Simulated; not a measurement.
# TmC (CsCl-type structure)

Method: PBE, scalar-relativistic; collinear spin; PAW, 420 eV, 12×12×12 k-mesh, Gaussian smearing of 0.05 eV; PAW files: the program's generated set soft_2.

```
Tm C
1.0
     3.05409    0.00000    0.00000
     0.00000    3.05409    0.00000
     0.00000    0.00000    3.05409
Tm C
1 1
Direct
  0.00000 0.00000 0.00000
  0.50000 0.50000 0.50000
```

The start was a prototype's sites filled with these elements, not a measured cell.

Magnetic state: ferromagnetic, site spin moments Tm 1.41; C -0.22 μB.

Which orbitals carry the states at the Fermi level, and how many states are there?

Within 0.1 eV of it: Tm 4f 85 %, C 2p 9 % (shares among the projected shells). 

Density of states (tetrahedra, averaged over 0.5 eV; states/eV per cell of 2 atoms; energy in eV from the Fermi level):

| E (eV) | DOS |
| --- | --- |
| -4.60 | 0.1 |
| -4.10 | 0.2 |
| -3.60 | 0.7 |
| -3.10 | 1.6 |
| -2.60 | 1.9 |
| -2.10 | 4.4 |
| -1.60 | 3.1 |
| -1.10 | 9.1 |
| -0.60 | 7.9 |
| -0.10 | 6.9 |
| 0.40 | 1.8 |
| 0.90 | 1.7 |
| 1.40 | 0.6 |
| 1.90 | 0.6 |
| 2.40 | 1.1 |
| 2.90 | 0.9 |
| 3.40 | 0.5 |
| 3.90 | 0.4 |

Without a U the open 4f shell is pinned at the Fermi level, an artefact: in the real crystal it splits into occupied and empty levels away from it, and its large orbital moment is missing here. Spin–orbit coupling, which matters for such heavy elements, is left out. The run wasn't fully tested for a lower electronic state. The order of the orbitals lowers the symmetry, along an axis that is one of several equivalent ones. Site moments are of spin, integrated over atomic spheres. Only parallel moments were tried, so the real magnetic order may be another.

The open shells may stand above their lowest state, and forces and pressures are less sure for it.

Cost: the PBE single point behind this (2 atoms in its input) needed 31 s (wall time) on 2 threads of Arm Neoverse V2, with a peak memory of 0.74 GiB. Command: `dft run input.yaml --threads 2 --pin off --max-ram 2662MiB --backend cpu --events-out ev --progress --plain --runs-dir out`. The host was shared, so the time is rough. The program was a development build.
